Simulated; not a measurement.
Perturbing InSe

Base: a COD entry whose atoms were relaxed with PBE, the cell held.

```xyz
8
Lattice="4.0500 0.0000 0.0000 -2.0250 3.5074 0.0000 0.0000 0.0000 16.9300" Properties=species:S:1:pos:R:3 pbc="T T T"
In    0.0000    2.3383    2.8322
In    2.0250    1.1691   11.2972
In    0.0000    2.3383    5.6328
In    2.0250    1.1691   14.0978
Se    0.0000    2.3383   10.0191
Se    2.0250    1.1691    1.5541
Se    0.0000    2.3383   15.3759
Se    2.0250    1.1691    6.9109
```

Sites (sets of like atoms) are named by element and the number of their first atom in this list.

Computed with an electronic-structure code: DFT, PBE, plane waves and PAW, scalar-relativistic, 420 eV cutoff, Γ-centred 13×13×3 k-points, Fermi–Dirac smearing 0.05 eV.

**Question.** Variant: z compressed by 1 %, ions relaxed. What happens to the gradients (10²¹ V/m²)?

**Answer.** 

```
site       atoms  V_zz base  η base  V_zz variant  η variant
  In  1, 2, 3, 4     -10.80    0.00        -10.88       0.00
  Se  5, 6, 7, 8      -7.06    0.00         -7.12       0.00
```

The largest change of V_zz is on In, from -10.80 to -10.88. In per cent, |V_zz| changes by +1 on In, +1 on Se (all sites that start above 0.5).

Without spin–orbit coupling (the program notes it for In) the gradients can shift by some per cent, and by up to a factor of two, as the program warns.
For the base: With a gap of 0.4 eV under a smearing of 0.05 eV the band edges are partly filled, so small gradients can hang on the smearing and the k-mesh.
For the variant: With a gap of 0.3 eV under a smearing of 0.05 eV the band edges are partly filled, so small gradients can hang on the smearing and the k-mesh.

Timing: of two timed runs behind this (inputs of 8 atoms), the shorter took 73 s of wall time and the longer 79 s, on one thread of Intel Xeon 6975P-C (Granite Rapids). Launch command: `dft run input.yaml --threads 1 --pin off --max-ram 3072MiB --backend cpu --events-out ev --progress --plain --runs-dir out`. The hosts were shared, and the program was a development build.
